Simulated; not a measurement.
**Does relaxation matter for the field gradients of CsPbBr3 with Sr replacing Cs?**

Start: a supercell of CsPbBr3 (cubic perovskite type, Pm-3m) built from a structure deposited in the COD, with all atoms left at the host's positions.

```xyz
20
Lattice="-5.8700 5.8700 5.8700 5.8700 -5.8700 5.8700 5.8700 5.8700 -5.8700" Properties=species:S:1:pos:R:3 pbc="T T T"
Sr    0.0000    0.0000    0.0000
Cs    0.0000    0.0000    5.8700
Cs    0.0000    5.8700    0.0000
Cs    5.8700    0.0000    0.0000
Pb    2.9350    2.9350    2.9350
Pb    2.9350    2.9350   -2.9350
Pb    2.9350   -2.9350    2.9350
Pb   -2.9350    2.9350    2.9350
Br    0.0000    2.9350    2.9350
Br    5.8700   -2.9350    2.9350
Br    5.8700    2.9350   -2.9350
Br    5.8700    2.9350    2.9350
Br    2.9350    0.0000    2.9350
Br   -2.9350    5.8700    2.9350
Br    2.9350    5.8700    2.9350
Br    2.9350    5.8700   -2.9350
Br    2.9350    2.9350    0.0000
Br    2.9350    2.9350    5.8700
Br   -2.9350    2.9350    5.8700
Br    2.9350   -2.9350    5.8700
```

Atom numbers follow the list; atoms alike are taken as one site, whose name carries the number of the first.

Method: Kohn–Sham DFT, PBE, plane waves and PAW, scalar-relativistic, 420 eV cutoff, Γ-centred 2×2×2 k-points, Fermi–Dirac smearing 0.01 eV, cell charge +1.

The largest force at the start is 0.28 eV/Å. Relaxing the ions at fixed cell moves them by 0.336 Å at most (atom 12, Br) and 0.260 Å rms.

| site | atom | moved (Å) | first shell before | first shell after | V_zz before (10²¹ V/m²) | η before |
| --- | --- | --- | --- | --- | --- | --- |
| Sr | 1 | 0.000 | 12 Br at 4.15 Å | 12 Br at 3.81 Å | 0.00 | – |
| Cs | 2 | 0.000 | 12 Br at 4.15 Å | 12 Br at 4.16–4.49 Å | <0.005 | – |
| Pb | 5 | 0.000 | 6 Br at 2.93–2.94 Å | 6 Br at 2.95 Å | -0.009 | 0.00 |
| Br | 9 | 0.336 | 2 Pb at 2.94 Å, angle 180° | 2 Pb at 2.95 Å, angle 167° | 17.06 | 0.44 |

Task: How do the gradients change?

Result: 

```json
{"site": "Sr", "atom": "1", "V_zz after": "0.00", "η after": "–", "change of V_zz": "0.00"}
{"site": "Cs", "atom": "2", "V_zz after": "-3.01", "η after": "0.00", "change of V_zz": "-3.01"}
{"site": "Pb", "atom": "5", "V_zz after": "-8.20", "η after": "0.00", "change of V_zz": "-8.19"}
{"site": "Br", "atom": "9", "V_zz after": "16.11", "η after": "0.47", "change of V_zz": "-0.95"}
```

The largest change of V_zz is on Pb, from -0.009 to -8.20. Small gradients that grow severalfold: Cs (<0.005 to -3.01). In per cent, |V_zz| changes by -6 on Br (all sites that start above 0.5).

The defect repeats with the cell of 20 atoms, so it feels its images: sites between two images don't show the values beside a lone defect, and zeros or small values of η there can come from the images' arrangement. Br carries a gradient in the pure host already, so the values there aren't the defect's effect alone. This high-symmetry form of CsPbBr3 is unstable when cold, to tilts of the octahedra. The symmetry of the cell holds that distortion back, wholly or in part, and it would change the field gradients, the more the larger the distortion. A uniform background compensates the cell's charge.
Before: Without spin–orbit coupling the gradients at and beside Pb can be off by some per cent, at some sites by more. The neighbours have not yet relaxed around the defect (largest force 0.28 eV/Å), so a real crystal will differ.
After: The relaxation keeps the site symmetry m-3m of the start, so the impurity can't leave its site; a start off the site could end lower. Spin–orbit coupling is left out, which by the program's warning shifts gradients at and beside heavy atoms such as Pb by some per cent, and by up to a factor of two.

Run times: of two timed runs behind this (inputs of 20 atoms), the shorter needed 32 s of wall time and the longer 51 s, on one thread of Arm Neoverse V2. Launch command: `dft run input.yaml --threads 1 --pin off --max-ram 3072MiB --backend cpu --events-out ev --progress --plain --runs-dir out`. The machines were shared, so the times are rough. The program was a development build.
